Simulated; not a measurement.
**Molecular dynamics of ThTe in the CsCl-type structure**

The computed numbers are results of PBEsol, scalar-relativistic (no spin polarisation) in a plane-wave PAW code at 420 eV, Γ-centred 2×2×2 mesh, 0.05 eV Gaussian smearing; PAW files: the program's generated set soft_2.

The start was a prototype's sites filled with these elements; the Crystallography Open Database holds the compound in this structure.

A 3×2×2 supercell of the crystal, at a volume where it isn’t at zero pressure (24 atoms) starts from its ideal positions with Maxwell–Boltzmann velocities for 600 K; NVT with a Langevin thermostat, time step 3.0 fs.

```yaml
crystal:
  lattice:
    - [11.3839619547, 0.0, 0.0]
    - [0.0, 7.5893079698, 0.0]
    - [0.0, 0.0, 7.5893079698]
  atoms:
    - { symbol: Th, position: [0.0, 0.0, 0.0] }
    - { symbol: Te, position: [0.1666666667, 0.25, 0.25] }
    - { symbol: Th, position: [0.0, 0.0, 0.5] }
    - { symbol: Te, position: [0.1666666667, 0.25, 0.75] }
    - { symbol: Th, position: [0.0, 0.5, 0.0] }
    - { symbol: Te, position: [0.1666666667, 0.75, 0.25] }
    - { symbol: Th, position: [0.0, 0.5, 0.5] }
    - { symbol: Te, position: [0.1666666667, 0.75, 0.75] }
    - { symbol: Th, position: [0.3333333333, 0.0, 0.0] }
    - { symbol: Te, position: [0.5, 0.25, 0.25] }
    - { symbol: Th, position: [0.3333333333, 0.0, 0.5] }
    - { symbol: Te, position: [0.5, 0.25, 0.75] }
    - { symbol: Th, position: [0.3333333333, 0.5, 0.0] }
    - { symbol: Te, position: [0.5, 0.75, 0.25] }
    - { symbol: Th, position: [0.3333333333, 0.5, 0.5] }
    - { symbol: Te, position: [0.5, 0.75, 0.75] }
    - { symbol: Th, position: [0.6666666667, 0.0, 0.0] }
    - { symbol: Te, position: [0.8333333333, 0.25, 0.25] }
    - { symbol: Th, position: [0.6666666667, 0.0, 0.5] }
    - { symbol: Te, position: [0.8333333333, 0.25, 0.75] }
    - { symbol: Th, position: [0.6666666667, 0.5, 0.0] }
    - { symbol: Te, position: [0.8333333333, 0.75, 0.25] }
    - { symbol: Th, position: [0.6666666667, 0.5, 0.5] }
    - { symbol: Te, position: [0.8333333333, 0.75, 0.75] }
basis:
  ecutwfc: 420
  ecutrho_ratio: 4
kpoints:
  mp_grid: { grid: [2, 2, 2] }
hamiltonian:
  xc: pbesol
scf:
  occupations: { method: gaussian, width: 0.05 }
output:
  forces: true
  stress: true
  eigenvalues: true
md:
  timestep: 3.0
  n_steps: 30
  ensemble: nvt_langevin
  temperature: 600
  initial_velocities: maxwell_boltzmann
  seed: 239394
```

Launched as:
```sh
dft run input.yaml --threads 8 --pin off --max-ram 12288MiB --backend cpu --events-out ev --progress --plain --runs-dir out
```

Task: How do temperature, potential energy and pressure develop over the first steps?

Result: Kinetic energy flows into the lattice: the temperature goes from 575 K to a minimum of 277 K at 63 fs and stands at 505 K after 90 fs, with the potential energy 57 meV/atom over the start. Starting from the bottom of their wells, the modes swing together and trade kinetic for potential energy, and the thermostat adds or takes energy besides: kinetic plus potential energy has changed by 48 meV/atom at the last step. On so few atoms its random kicks make the temperature jump from step to step. The run is far too short for thermal averages. The temperature counts 3N degrees of freedom, and the pressure holds the kinetic part.

```tsv
t (fs)	T (K)	E_pot − E_pot(0) (meV/atom)	P (GPa)	rms shift (Å)
0.0	575	0.0	1.52	0.000
6.0	568	1.0	1.54	0.017
12.0	516	4.1	1.57	0.034
18.0	428	8.7	1.62	0.049
24.0	359	14.0	1.70	0.061
30.0	364	19.9	1.81	0.074
36.0	387	26.5	1.95	0.086
42.0	400	33.9	2.11	0.097
48.0	399	42.1	2.27	0.109
54.0	319	49.7	2.37	0.119
60.0	277	55.3	2.45	0.127
66.0	309	58.4	2.51	0.133
72.0	338	59.6	2.54	0.136
78.0	363	59.6	2.54	0.138
84.0	468	58.6	2.55	0.140
90.0	505	57.1	2.53	0.140
```

Task: At t = 63.0 fs the atoms stand as follows. Give the forces (eV/Å).
```xyz
24
Lattice="11.384 0.000 0.000 0.000 7.589 0.000 0.000 0.000 7.589" Properties=species:S:1:pos:R:3 pbc="T T T"
Th   -0.058    0.099   -0.017
Te    1.911    1.958    1.942
Th    0.132    0.164    3.804
Te    2.060    1.921    5.631
Th   -0.141    3.735   -0.026
Te    1.916    5.691    1.699
Th    0.061    3.853    3.821
Te    1.919    5.541    5.703
Th    3.756   -0.057   -0.008
Te    5.612    1.940    1.924
Th    3.805    0.013    3.820
Te    5.598    1.826    5.785
Th    3.758    3.763   -0.021
Te    5.650    5.760    1.898
Th    3.819    3.760    3.863
Te    5.643    5.823    5.677
Th    7.464   -0.051   -0.073
Te    9.391    1.897    1.796
Th    7.625   -0.092    3.769
Te    9.592    1.889    5.683
Th    7.554    3.761   -0.003
Te    9.577    5.624    1.753
Th    7.655    3.661    3.809
Te    9.563    5.570    5.643
```

Result: 
```
atom     Fx     Fy     Fz
 Th1   0.47  -0.96  -0.03
 Te2   0.03  -0.09  -0.55
 Th3  -0.68  -1.31  -0.32
 Te4  -1.05  -0.24   0.63
 Th5   1.33   0.32   0.06
 Te6  -0.44  -0.04   1.24
 Th7  -0.12  -0.22  -0.71
 Te8  -0.18   1.10  -0.11
 Th9  -0.19   0.48   0.11
Te10   0.40  -0.45  -0.07
Th11  -0.06  -0.26  -0.51
Te12   0.67   0.45  -0.69
Th13   0.34   0.18   0.44
Te14   0.23  -0.65  -0.01
Th15   0.36   0.62  -0.72
Te16   0.16  -1.30  -0.09
Th17   1.01   0.27   0.51
Te18   0.30  -0.35   0.58
Th19   0.21   0.27  -0.08
Te20  -0.87  -0.21  -0.40
Th21  -0.30   0.23  -0.17
Te22  -0.69   0.57   0.83
Th23  -0.40   0.66  -0.06
Te24  -0.53   0.94   0.08
```

Cost: 6.4 min on 8 threads of Arm Neoverse V2, on a shared host, peak memory 5.3 GiB.

Spin–orbit coupling, which matters for such heavy elements, is left out. The k-mesh is coarse, so small energy differences aren't converged.
